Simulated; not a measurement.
SnS2 in space group P6_3mc (No. 186; Sn on 2b, S on 2b, S on 2a), PBE (plane waves, PAW). The conduction-band minimum lies at M, with 3 equivalent valleys. Second derivatives d²E/dk² of the lowest band at one valley (eV·Å²), along Cartesian directions:

```csv
direction,d²E/dk²
[100],29.68
[010],10.25
[001],3.426
[110],19.98
[101],16.57
[011],6.839
```

### Question
Find the principal effective masses, the density-of-states mass and the conductivity mass.

### Answer
Off-diagonal terms follow from H_xy = H[110] − (H_xx + H_yy)/2, and m*/mₑ = 7.620 eV·Å² over each eigenvalue: 0.26, 0.74, 2.2. One valley's DOS mass (m₁m₂m₃)^(1/3) = 0.75, conductivity mass 3/(Σ 1/mᵢ) = 0.53 mₑ.

### Question
What effective density of states Nc follows at 300 K for parabolic valleys?

### Answer
Nc = 2.509e19 × 3 × (0.75)^(3/2) ≈ 4.9e19 cm⁻³.

The first step of the workflow began from a Materials Project structure, measured or hypothetical; the Crystallography Open Database copy checked does not list it. It is not the phase usual at ambient conditions (space group No. 164). The PBE relaxation kept the symmetry of its start; whether a distortion lowers the energy is not shown. A crystal of weakly bound layers computed without a dispersion correction: the cell and the soft elastic constants depend strongly on that. Scalar-relativistic: spin–orbit coupling is off unless named, which matters more the heavier the elements.

Potentials: the later of the program's two PAW sets.

Edges and masses are those of Kohn–Sham bands, whose gap is no quasiparticle gap.
